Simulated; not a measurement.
CdI2:
```
CdI2
1.0
    4.26461     0.00000     0.00000
   -2.13231     3.69326     0.00000
    0.00000     0.00000    20.94993
Cd I
3 6
Direct
  0.66667   0.33333   0.33310
  0.33333   0.66667   0.66690
  0.00000   0.00000   0.00000
  0.33333   0.66667   0.08196
  0.66667   0.33333   0.91804
  0.33333   0.66667   0.41505
  0.66667   0.33333   0.58495
  0.00000   0.00000   0.25113
  0.00000   0.00000   0.74887
```

Relaxed with r²SCAN+D4. Special points in fractions of this cell's reciprocal vectors: Γ (0.000, 0.000, 0.000); M (0.500, 0.000, 0.000); K (0.333, 0.333, 0.000); A (0.000, 0.000, 0.500); L (0.500, 0.000, 0.500); H (0.333, 0.333, 0.500).

**Question.** List the band energies nearest the valence-band maximum at these points for r²SCAN+D4 with spin–orbit coupling in a plane-wave PAW code.

**Answer.** In eV from the valence-band maximum; about four levels below and three above (degenerate sets whole), none deeper than 8.9 eV; points with the same levels are listed once.

```tsv
k	below	above
Γ	-0.02 -0.02 -0.02 -0.02	2.75 2.75 3.54 3.54 3.54 3.54
M	-0.43 -0.43 -0.19 -0.19	2.37 2.37 2.62 2.62
K	-0.75 -0.75 -0.71 -0.71	3.18 3.18 3.19 3.19
A	-0.08 -0.08 -0.08 -0.08 0.00 0.00	3.03 3.03 3.04 3.04
L	-0.30 -0.30 -0.25 -0.25	2.42 2.42 2.50 2.50
H	-0.77 -0.77 -0.72 -0.72	3.18 3.18 3.19 3.19
```

Space group P-3m1. The workflow started from a Materials Project entry (that database holds measured and hypothetical structures alike); the Crystallography Open Database files this formula in space group No. 164, but the cells were not matched. Its standing as an ambient phase is unchecked. Symmetry was held in the r²SCAN+D4 relaxation; whether a distortion lowers the energy is not shown.

Potentials: the later of the program's two PAW sets.
